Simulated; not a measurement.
A run. Input:

Input:
```yaml
crystal:
  lattice:
    - [3.7644311261, 0.0, 0.0]
    - [-1.882215563, 3.260092986, 0.0]
    - [0.0, 0.0, 12.0994795763]
  atoms:
    - { symbol: La, position: [0.0, 0.0, 0.0] }
    - { symbol: La, position: [0.0, 0.0, 0.5] }
    - { symbol: La, position: [0.3333333333, 0.6666666667, 0.25] }
    - { symbol: La, position: [0.6666666667, 0.3333333333, 0.75] }
kpoints:
  mp_grid: { grid: [13, 13, 4] }
  band_path:
    path:
      - [[0.0, 0.0, 0.0], [0.5, 0.0, 0.0], [0.3333333333, 0.3333333333, 0.0], [0.0, 0.0, 0.0], [0.0, 0.0, 0.5], [0.5, 0.0, 0.5], [0.3333333333, 0.3333333333, 0.5], [0.0, 0.0, 0.5]]  # Γ-M-K-Γ-A-L-H-A
      - [[0.5, 0.0, 0.5], [0.5, 0.0, 0.0]]  # L-M
      - [[0.3333333333, 0.3333333333, 0.5], [0.3333333333, 0.3333333333, 0.0]]  # H-K
    npoints: 12
basis: { xc_grid: 2 }
hamiltonian:
  xc: pbe
  pseudopotentials: { kind: paw }
scf:
  n_extra_bands: 8
  convergence: { dr2_threshold: 0.0000000001 }
  occupations: { method: gaussian, width: 0.1 }
checkpoint: { write: metal.run }
output:
  forces: true
  stress: true
  eigenvalues: true
  cutoff_correction: 700 eV
  dos:
    e_range: [-15.0, 12.0]
    de: 0.05
    nscf_kmesh: { grid: [19, 19, 5] }
    projected: { site_lists: { cell: [La] } }
```

Output (shortened):

```
La: projections on atomic orbitals take those of the free atom [Kr 4d10] 4f0 5s2 5p6 5d1 6s2, of charge +0.00 (hamiltonian.pseudopotentials.projection_atoms) …
Pseudopotential: La, paw, valence charge 11
Functional definition: PBE
Crystal: 4 atoms, lattice volume = 148.490 Å³
Basis set: ecut = 420 eV, 2909 PW (Γ), exchange–correlation on 54×54×162 points (8 copies of the dense FFT grid, shifted against one another)
Bands: 30, of which v1, the nominal top of the filled ones, is band 22 counted from 1 (21 counted from 0)
Symmetry: 24 space group operations
Space group: P63/mmc (ITA 194), of the structure as read, at distance tolerance 5.3e-5 Å
k-points: 63 of 676
SCF iter   1: F=—  HF=-25000.396370 eV  |F-HF|=—  |Δ(HF+E_count)|=         —  Δρ=3.24e-3  dr2=1.49e-2  ethr=1.77e-3  ⟨swp⟩=7.2  Hψ=9561  notcnv=0  defer=2
preconditioner: auto → Kerker (q_TF=auto, 2.228 Å⁻¹)
SCF iter   2: F=—  HF=-25000.396581 eV  |F-HF|=—  |Δ(HF+E_count)|=   2.11e-4  Δρ=2.03e-3  dr2=6.48e-3  ethr=3.39e-5  ⟨swp⟩=2.3  Hψ=3484  notcnv=0  defer=13
SCF iter   3: F=—  HF=-25000.397580 eV  |F-HF|=—  |Δ(HF+E_count)|=   9.99e-4  Δρ=3.57e-4  dr2=2.12e-4  ethr=1.47e-5  ⟨swp⟩=2.5  Hψ=3020  notcnv=0  defer=13
SCF iter   4: F=—  HF=-25000.397563 eV  |F-HF|=—  |Δ(HF+E_count)|=   1.64e-5  Δρ=8.78e-5  dr2=1.60e-5  ethr=4.82e-7  ⟨swp⟩=2.3  Hψ=3151  notcnv=0  defer=13
SCF iter   5: F=—  HF=-25000.397606 eV  |F-HF|=—  |Δ(HF+E_count)|=   4.27e-5  Δρ=3.31e-5  dr2=1.51e-6  ethr=3.63e-8  ⟨swp⟩=2.0  Hψ=2190  notcnv=0  defer=13
SCF iter   6: F=—  HF=-25000.397608 eV  |F-HF|=—  |Δ(HF+E_count)|=   1.67e-6  Δρ=1.14e-5  dr2=2.85e-7  ethr=3.42e-9  ⟨swp⟩=2.6  Hψ=3117  notcnv=0  defer=35
SCF iter   7: F=—  HF=-25000.397608 eV  |F-HF|=—  |Δ(HF+E_count)|=   1.20e-8  Δρ=3.23e-6  dr2=1.66e-8  ethr=6.48e-10  ⟨swp⟩=2.0  Hψ=2264  notcnv=0  defer=40
SCF iter   8: F=—  HF=-25000.397608 eV  |F-HF|=—  |Δ(HF+E_count)|=   1.81e-9  Δρ=6.05e-7  dr2=5.81e-10  ethr=3.78e-11  ⟨swp⟩=2.7  Hψ=3144  notcnv=0  defer=43
SCF iter   9: F=-25000.397608 eV  HF=-25000.397608 eV  |F-HF|=0.00e0  |Δ(HF+E_count)|=  6.18e-11  Δρ=7.46e-8  dr2=6.89e-12  ethr=1.00e-12  ⟨swp⟩=17.0  Hψ=10668  notcnv=0
SCF 1 converged in 9 iterations: F = -25000.397608 eV  dr2 = 6.89e-12
NSCF: frozen V_eff on 111 k-points
NSCF: frozen V_eff on 120 k-points
SCF converged after 9 iterations
Free energy (F): -25000.397608 eV
Harris-Foulkes:  -25000.397608 eV  (|F-HF|=0.00e0)
Internal energy: -25000.361110 eV  (E = F + TS)
E sigma→0 (E₀):  -25000.379359 eV
Entropy (-TS):   -0.036498 eV (-9.124 meV/atom)
Estimated correction to a cutoff of 700 eV: -0.001985 eV
Fermi energy:    11.056563 eV
--- Per-component energies (eV) ---
  E_band       = -180.993953
  E_kinetic    = 771.634257
  E_local      = -1336.326512  (includes V_loc(G=0)·N_el)
  E_nonlocal   = 378.389918
  E_hartree    = 423.032944
  E_xc         = -556.970603
  E_vxc        = -589.830317  (∫ρ·V_xc dr)
  E_paw        = -21663.161795  (= ΣΔE_a)
  E_vpaw       = -250.927198  (= ΣTr[D̂ρ^β])
  E_aug_tail   = -0.000001  (compensation charges beyond the density's cutoff)
  E_ewald      = -3016.959319
  E_smearing   = -0.036498  (= −TS)
  E_closure    = 0.000000  (closes the sum)
  Σ components = -25000.397608   (vs F -25000.397608, Δ=0.00e0)
  [band-id]    e_kinetic+e_local+e_nonlocal+2·e_hartree+e_vxc+e_vpaw+e_augmentation_tail = -180.993963   (vs E_band -180.993953, Δ=-9.75e-6)
--- Forces (eV/Å), atoms counted from 1 ---
  atom   1  La     0.00000000     0.00000000     0.00000000
  atom   2  La     0.00000000     0.00000000     0.00000000
  atom   3  La     0.00000000     0.00000000     0.00000000
  atom   4  La     0.00000000     0.00000000     0.00000000
  max |Σ_I F_I| component: 1.39e-17 eV/Å
--- Stress (GPa, compression-positive) ---
        0.000639       0.000000       0.000000
        0.000000       0.000639       0.000000
        0.000000       0.000000       0.000478
  P = ⅓ Tr σ = 0.0006 GPa (0.006 kbar)
--- Band table (eV; the first three rows and the last of 63) ---
  k-point 0: bands = ["-21.8254", "-21.7255", "-21.7203", "-21.6169", "-6.1970", "-5.5325", "-5.5245", "-4.9885", "-4.9885", "-4.8942", "-4.8942", "-4.8928", "-4.8928", "-4.7959", "-4.7959", "-4.7670", "7.8296", "9.1613", "9.1614", "9.2854", "11.5326", …
  k-point 1: bands = ["-21.8177", "-21.7626", "-21.6827", "-21.6251", "-6.1486", "-5.7934", "-5.2503", "-4.9813", "-4.9813", "-4.9302", "-4.9302", "-4.8565", "-4.8565", "-4.8292", "-4.8034", "-4.8034", "7.9514", "8.7485", "9.3089", "9.3542", "11.6015", …
  k-point 2: bands = ["-21.7958", "-21.7958", "-21.6483", "-21.6483", "-6.0088", "-6.0088", "-5.0022", "-5.0022", "-4.9609", "-4.9609", "-4.9609", "-4.9609", "-4.8248", "-4.8248", "-4.8248", "-4.8248", "8.2883", "8.2883", "9.3579", "9.3579", "11.8150", …
  k-point 62: bands = ["-21.5923", "-21.5923", "-21.5769", "-21.5769", "-5.8838", "-5.8838", "-5.8177", "-5.8177", "-5.6073", "-5.6073", "-5.5184", "-5.5184", "-5.1681", "-5.1681", "-5.0890", "-5.0890", "9.9593", "9.9593", "10.6311", "10.6311", "10.9815", …
```

Cost: around 67 core-seconds (rough) on shared cores.

Space group P6_3/mmc (dhcp (α-La type)). The PBE relaxation kept the symmetry of its start. Scalar-relativistic: spin–orbit coupling is off unless named, which matters more the heavier the elements.

Potentials: the later of the program's two PAW sets.

The program is a plane-wave DFT code.
